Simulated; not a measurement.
Relaxed candidate structures of Ge3N4:

A. P6₃/m (No. 176), hP14; a = b = 8.057 Å, c = 3.085 Å, α = β = 90.00°, γ = 120.00°; Ge 6h (0.237, 0.407, 0.250); N 6h (0.330, 0.026, 0.250); N 2c (0.333, 0.667, 0.250)

B. I4/mmm (No. 139), tI14; a = 4.563 Å, b = 4.563 Å, c = 11.339 Å, α = 90.00°, β = 90.00°, γ = 90.00°; Ge 2b (0.000, 0.000, 0.500); Ge 4d (0.000, 0.500, 0.250); N 8g (0.000, 0.500, 0.053)

C. P31m (No. 157), hP7; a = b = 5.518 Å, c = 3.588 Å, α = β = 90.00°, γ = 120.00°; Ge 2b (0.333, 0.667, 0.991); Ge 1a (0.000, 0.000, 0.870); N 3c (0.369, 0.369, 0.860); N 1a (0.000, 0.000, 0.373)

Rank these by energy per atom (lowest first), as PBEsol (plane waves to 420 eV, PAW, scalar-relativistic) gives it.

A (reference, the lowest among the structures calculated here), C (+0.78 eV/atom), B (+1.03 eV/atom)

Which candidates are metallic at this level, and what gaps do the others have?

No gap: B, C. A: 2.09 eV (no spin-orbit coupling).

Probably no minimum, since a slightly shaken restart fell lower: P31m, hP7 (by 0.54 eV/atom, to Cm). Each run could gain symmetry but not lose that of its start, so entries can be saddle points. All of these are generated cells (placed on structure types, drawn at random, substituted or restacked) that were not matched to a known phase here. Static energies at zero pressure. No spin polarisation in the result. Gaps of cells over 8 atoms come from the SCF mesh and high-symmetry points alone.
